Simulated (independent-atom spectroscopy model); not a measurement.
## X-ray reflectivity of In₂O₃ / MgO

Model calculation of the specular X-ray reflectivity by Parratt recursion with Névot-Croce roughness and Henke factors; no beam divergence or background; θ is the grazing angle of incidence, not 2θ. Photon energy 6930.3 eV; layers from the top.

```csv
layer,density (g/cm³),thickness (nm),roughness of its top (nm)
In₂O₃,6.7,11.7,0.9
MgO,3.58,substrate,0.49
```

(θ (°), log₁₀ R): (0.100, -0.02), (0.150, -0.04), (0.200, -0.05), (0.250, -0.07), (0.300, -0.11), (0.350, -0.22), (0.400, -0.37), (0.450, -0.62), (0.500, -1.02), (0.550, -1.59), (0.600, -2.20), (0.650, -2.19), (0.700, -2.05), (0.750, -2.06), (0.800, -2.21), (0.850, -2.48), (0.900, -2.90), (0.950, -3.51), (1.000, -3.70), (1.050, -3.36), (1.100, -3.19), (1.150, -3.19), (1.200, -3.30), (1.250, -3.54), (1.300, -3.96), (1.350, -4.73), (1.400, -5.47), (1.450, -4.54), (1.500, -4.23), (1.550, -4.15), (1.600, -4.21), (1.650, -4.39), (1.700, -4.71), (1.750, -5.24), (1.800, -6.03), (1.850, -5.60), (1.900, -5.21), (1.950, -5.06), (2.000, -5.05), (2.050, -5.16), (2.100, -5.36), (2.150, -5.64), (2.200, -5.96), (2.250, -6.07), (2.300, -5.97), (2.350, -5.87), (2.400, -5.84), (2.450, -5.89), (2.500, -6.01), (2.550, -6.17), (2.600, -6.34), (2.650, -6.47), (2.700, -6.52), (2.750, -6.53), (2.800, -6.54), (2.850, -6.59), (2.900, -6.66), (2.950, -6.76), (3.000, -6.87), (3.050, -6.98)

The reflectivity stays below one half from 0.4° on. Away from its ends the grid shows 5 minima deeper than 0.02 in log₁₀ R, and log₁₀ R is -7.0 at 3.05°.
